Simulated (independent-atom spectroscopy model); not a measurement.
**X-ray reflectivity of MoSe₂ / Si**

Model calculation of the specular X-ray reflectivity by Parratt recursion with Névot-Croce roughness and Henke factors; no beam divergence or background; θ is the grazing angle of incidence, not 2θ. Photon energy 6930.3 eV; layers from the top.

```
layer  density (g/cm³)  thickness (nm)  roughness of its top (nm)
MoSe₂             6.82            4.04                       0.26
   Si             2.33       substrate                       0.15
```

| θ (°) | log₁₀ R |
| --- | --- |
| 0.1 | -0.02 |
| 0.15 | -0.02 |
| 0.2 | -0.04 |
| 0.25 | -0.08 |
| 0.3 | -0.41 |
| 0.35 | -0.61 |
| 0.4 | -0.77 |
| 0.45 | -0.91 |
| 0.5 | -1.05 |
| 0.55 | -1.19 |
| 0.6 | -1.32 |
| 0.65 | -1.45 |
| 0.7 | -1.58 |
| 0.75 | -1.72 |
| 0.8 | -1.86 |
| 0.85 | -2.01 |
| 0.9 | -2.16 |
| 0.95 | -2.33 |
| 1 | -2.51 |
| 1.05 | -2.70 |
| 1.1 | -2.92 |
| 1.15 | -3.16 |
| 1.2 | -3.43 |
| 1.25 | -3.74 |
| 1.3 | -4.04 |
| 1.35 | -4.18 |
| 1.4 | -4.09 |
| 1.45 | -3.92 |
| 1.5 | -3.78 |
| 1.55 | -3.67 |
| 1.6 | -3.60 |
| 1.65 | -3.55 |
| 1.7 | -3.52 |
| 1.75 | -3.51 |
| 1.8 | -3.52 |
| 1.85 | -3.54 |
| 1.9 | -3.57 |
| 1.95 | -3.62 |
| 2 | -3.68 |
| 2.05 | -3.75 |
| 2.1 | -3.83 |
| 2.15 | -3.93 |
| 2.2 | -4.04 |
| 2.25 | -4.18 |
| 2.3 | -4.33 |
| 2.35 | -4.52 |
| 2.4 | -4.74 |
| 2.45 | -5.02 |
| 2.5 | -5.37 |
| 2.55 | -5.75 |

The reflectivity stays below one half from 0.3° on. Away from its ends the grid shows 1 minimum deeper than 0.02 in log₁₀ R, and log₁₀ R is -5.8 at 2.55°.
